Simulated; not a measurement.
ZnO:
```
CELL_PARAMETERS angstrom
      0.00000     2.13246     2.13246
      2.13246     0.00000     2.13246
      2.13246     2.13246     0.00000
ATOMIC_POSITIONS crystal
  Zn 0.50000 0.50000 0.50000
  O  0.00000 0.00000 0.00000
```

Relaxed with PBEsol. Special points in fractions of this cell's reciprocal vectors: Γ (0.000, 0.000, 0.000); X (0.500, 0.000, 0.500); U (0.625, 0.250, 0.625); K (0.375, 0.375, 0.750); L (0.500, 0.500, 0.500); W (0.500, 0.250, 0.750).

List the band energies nearest the valence-band maximum at these points for the unnamed program at the PBEsol level (PAW).

In eV from the valence-band maximum; about four levels below and three above (degenerate sets whole), none deeper than 8.9 eV; … stands for higher levels left out; points with the same levels are listed once.

```tsv
k	below	above
Γ	-4.69 -4.69 -1.43 -1.43 -1.43	…
X	-4.36 -4.36 -4.03 -2.89 -2.89	…
U	-4.43 -3.73 -3.16 -1.49	…
L	-4.48 -4.48 -3.65 0.00 0.00	…
W	-4.14 -3.49 -3.49 -2.17	…
```

Space group Fm-3m (rock salt). This is a known high-pressure phase of the composition, computed here at zero pressure and temperature. The cell was relaxed with PBEsol under the symmetry of its start; phonons on a q-mesh show no instability.

Potentials: the later of the program's two PAW sets.
